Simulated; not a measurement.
MgZn₂O₃ in space group P-3m1 (No. 164; Mg on 1a, Zn on 2d, O on 2d, O on 1b) under volume change, r²SCAN in a plane-wave PAW code, shape and atoms relaxed at each volume.

```json
[
 {"V (Å³/atom)": "8.714", "E − E(relaxed) (meV/atom)": "52.4", "P (GPa)": "21.17", "gap on the k-mesh (eV)": "3.21"},
 {"V (Å³/atom)": "9.001", "E − E(relaxed) (meV/atom)": "22.0", "P (GPa)": "12.96", "gap on the k-mesh (eV)": "3.00"},
 {"V (Å³/atom)": "9.288", "E − E(relaxed) (meV/atom)": "5.2", "P (GPa)": "5.96", "gap on the k-mesh (eV)": "2.80"},
 {"V (Å³/atom)": "9.575", "E − E(relaxed) (meV/atom)": "0.0", "P (GPa)": "0.00", "gap on the k-mesh (eV)": "2.62"},
 {"V (Å³/atom)": "9.863", "E − E(relaxed) (meV/atom)": "4.7", "P (GPa)": "-5.09", "gap on the k-mesh (eV)": "2.45"},
 {"V (Å³/atom)": "10.150", "E − E(relaxed) (meV/atom)": "…", "P (GPa)": "…", "gap on the k-mesh (eV)": "…"},
 {"V (Å³/atom)": "10.437", "E − E(relaxed) (meV/atom)": "…", "P (GPa)": "…", "gap on the k-mesh (eV)": "…"}
]
```

Task: What belongs in the gaps?

Result: 
- 10.437, E − E(relaxed) (meV/atom): 38.1
- 10.437, P (GPa): -13.13
- 10.437, gap on the k-mesh (eV): 2.14
- 10.150, E − E(relaxed) (meV/atom): 17.8
- 10.150, P (GPa): -9.43
- 10.150, gap on the k-mesh (eV): 2.29

Task: What does a third-order Birch–Murnaghan fit give for V₀, B₀ and B′?

Result: V₀ = 9.58 Å³/atom, B₀ = 183 GPa, B′ = 4.3.

Task: How does the gap respond to pressure near equilibrium?

Result: dE_g/d ln V ≈ -5.9 eV, so dE_g/dP = −(dE_g/d ln V)/B₀ ≈ 32 meV/GPa (for the gap sampled on this mesh).

The first step of the workflow began from a Materials Project structure, measured or hypothetical; the Crystallography Open Database copy checked does not list it. With Mg and Zn taken as one species the cell has the higher symmetry Fm-3m, so it may be an ordered model of a mixed-site phase. Whether it is the stable phase at ambient conditions was not checked. The r²SCAN relaxation kept the symmetry of its start; of distortions, only those at the zone centre were tested.

Potentials: the later of the program's two PAW sets.
